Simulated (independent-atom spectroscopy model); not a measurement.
# X-ray reflectivity of BaTiO₃ / LiNbO₃ / Nb / Si

Model calculation of the specular X-ray reflectivity by Parratt recursion with Névot-Croce roughness and Henke factors; no beam divergence or background; θ is the grazing angle of incidence, not 2θ. Photon energy 8047.8 eV; layers from the top.

```tsv
layer	density (g/cm³)	thickness (nm)	roughness of its top (nm)
BaTiO₃	5.44	7.59	0.78
LiNbO₃	4.34	23.5	0.54
Nb	7.42	22.9	0.46
Si	2.33	substrate	0.79
```

(θ (°), log₁₀ R): (0.070, -0.02), (0.090, -0.03), (0.110, -0.04), (0.130, -0.04), (0.150, -0.05), (0.170, -0.06), (0.190, -0.07), (0.210, -0.08), (0.230, -0.10), (0.250, -0.12), (0.270, -0.16), (0.290, -0.26), (0.310, -1.16), (0.330, -0.31), (0.350, -0.51), (0.370, -1.89), (0.390, -0.65), (0.410, -1.00), (0.430, -1.06), (0.450, -1.43), (0.470, -2.38), (0.490, -1.32), (0.510, -1.46), (0.530, -1.97), (0.550, -1.80), (0.570, -2.04), (0.590, -3.68), (0.610, -2.05), (0.630, -1.87), (0.650, -2.28), (0.670, -3.28), (0.690, -2.80), (0.710, -3.21), (0.730, -3.33), (0.750, -2.39), (0.770, -2.27), (0.790, -2.65), (0.810, -4.48), (0.830, -3.20), (0.850, -3.06), (0.870, -3.45), (0.890, -2.95), (0.910, -2.65), (0.930, -2.78), (0.950, -3.54), (0.970, -4.00), (0.990, -3.19), (1.010, -3.21), (1.030, -3.56), (1.050, -3.44), (1.070, -3.28), (1.090, -3.53), (1.110, -4.43), (1.130, -3.79), (1.150, -3.45), (1.170, -3.59), (1.190, -4.16), (1.210, -4.61), (1.230, -4.46), (1.250, -5.15)

The reflectivity stays below one half from 0.31° on. Away from its ends the grid shows 13 minima deeper than 0.02 in log₁₀ R, and log₁₀ R is -5.1 at 1.25°.
